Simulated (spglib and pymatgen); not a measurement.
Space group P-6m2 (No. 187); a = b = 4.250 Å, c = 4.779 Å, α = β = 90.00°, γ = 120.00°

```json
[
 {"atom": "Sr", "site": "1a", "symmetry": "-6m2", "x": "0.0000", "y": "0.0000", "z": "0.0000"},
 {"atom": "Al", "site": "1f", "symmetry": "-6m2", "x": "0.6667", "y": "0.3333", "z": "0.5000"},
 {"atom": "Si", "site": "1d", "symmetry": "-6m2", "x": "0.3333", "y": "0.6667", "z": "0.5000"}
]
```

Problem. What layers does a cut along (101) meet, and what is the surface unit cell?

Solution. Surface mesh 4.250 Å × 6.396 Å, angle 109.4°, area 25.64 Å². The stacking repeats (up to a lateral shift) every 2.916 Å. Layers (atoms within 0.1 Å grouped), per mesh:

```csv
layer,height (Å),atoms,gap to next (Å)
1,0.00,Si,0.49
2,0.49,Sr,0.49
3,0.97,Al,1.94
```

The structure is the DFT-relaxed one (GGA, GGA+U or r2SCAN) of Materials Project entry mp-3698. (spglib and pymatgen; tolerance 0.01 Å.)
